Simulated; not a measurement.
# SiP₂O₇: which input changes reach the field gradients?

Cell: an entry of the Crystallography Open Database (COD), its atoms then relaxed with PBE in this cell.

```cif
data_SiP2O7
_symmetry_space_group_name_H-M 'P6_3/m'
_symmetry_Int_Tables_number 176
_cell_length_a 4.7158
_cell_length_b 4.7158
_cell_length_c 11.9170
_cell_angle_alpha 90.000
_cell_angle_beta 90.000
_cell_angle_gamma 120.000
loop_
_atom_site_label
_atom_site_type_symbol
_atom_site_symmetry_multiplicity
_atom_site_Wyckoff_symbol
_atom_site_fract_x
_atom_site_fract_y
_atom_site_fract_z
Si Si 2 b 0.0000 0.0000 0.0000
P P 4 f 0.6667 0.3333 0.3808
O7 O 12 i 0.9450 0.2735 0.0868
O13 O 2 d 0.6667 0.3333 0.2500
```

One atom of each set is listed.

Reference run. Level of theory: DFT, PBE, plane waves and PAW, scalar-relativistic, 420 eV cutoff, Γ-centred 5×5×2 k-points, Fermi–Dirac smearing 0.02 eV.

It gives V_zz (10²¹ V/m²) O13 15.91 (η 0.00), P 4.11 (η 0.00), Si 0.23 (η 0.00), among others. Each of these runs changes the input as listed (caps on SCF iterations aside):

A. kpoints.mp_grid.grid: [5, 5, 2] → [6, 6, 2]; scf.occupations.method: fermi_dirac → methfessel_paxton; scf.occupations.width: 0.02 → 0.01
B. scf.mixing.algorithm: not typed → anderson; scf.mixing.beta: not typed → 0.9; scf.mixing.ndim: not typed → 16; total_charge: not typed → -1
C. kpoints.mp_grid.shift: not typed → [0.5, 0.5, 0.5]; hamiltonian.dispersion: not typed → d3bjatm

(1) Which of these changes matter for the gradients?

Results:

(1) 

```csv
run,O13 V_zz (η),P V_zz (η),Si V_zz (η),"largest change of a gradient tensor, all atoms",note
A,15.91 (0.00),4.11 (0.00),0.23 (0.00),0.00,converged
B,15.48 (0.00),3.88 (0.00),0.24 (0.00),0.44,converged; cell charge -1 on a uniform background; no gap left; odd number of electrons without spin polarisation
C,15.91 (0.00),4.11 (0.00),0.23 (0.00),0.00,converged; the mesh lowers the symmetry
```

Run B moves them most, on O13 (V_zz from 15.91 to 15.48); against its own size the tensor moves most on P among sites above 0.3 (by 0.23, V_zz from 4.11 to 3.88).

In run B the shift comes from total_charge: the other keys steer the path to self-consistency or leave the density as it is.

On the reference run: At this cell the PBE pressure is 5 GPa (principal stresses up to 8 GPa in size), so with PBE the cell would grow if it were relaxed.

Cost: 4 timed runs behind this (inputs of 20 atoms) needed 17 to 96 s of wall time each, on one thread of Arm Neoverse V2. Launch command: `dft run input.yaml --threads 1 --pin off --max-ram 3072MiB --backend cpu --events-out ev --progress --plain --runs-dir out`. The hosts were shared, and the program was a development build.
